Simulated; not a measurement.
HfB$_{2}$ (MoSi2 or CaC2 type, I4/mmm), the unnamed program at the PBEsol level (PAW), all energies at zero smearing, with the estimated change up to a 700 eV cutoff added, with one set of potentials and settings (totals compare only within such a set). Cell of 3 atoms (1 Hf, 2 B): -15903.937 eV.

```tsv
element	reference phase	E (eV/atom)
Hf	P6_3/mmc, 2 atoms in the cell	-15598.8041
B	R-3m, 12 atoms in the cell	-152.6704
```

Formation energy per atom, worked out: (-15903.937 − 1×(-15598.8041) − 2×(-152.6704))/3 = 0.069 eV/atom (7 kJ per mol of atoms), at 0 K, without zero-point energy or fitted corrections.

The cell is a constructed one: a structure type filled with these elements; neither database checked (COD, Materials Project) lists it. COD files the formula under space group No. 191, so this cell is another polymorph or a model. Its standing as an ambient phase is unchecked. The PBEsol relaxation kept the symmetry of its start; of distortions, only those at the zone centre were tested. No spin polarisation was allowed. The references are the lowest solids computed at this level, not always the standard phases. Scalar-relativistic: spin–orbit coupling is off unless named, which matters more the heavier the elements.

Potentials: the earlier of the program's two PAW sets. The files were generated under PBE; for other functionals the program regenerates the frozen cores, and for LDA and PBEsol the local potential too.
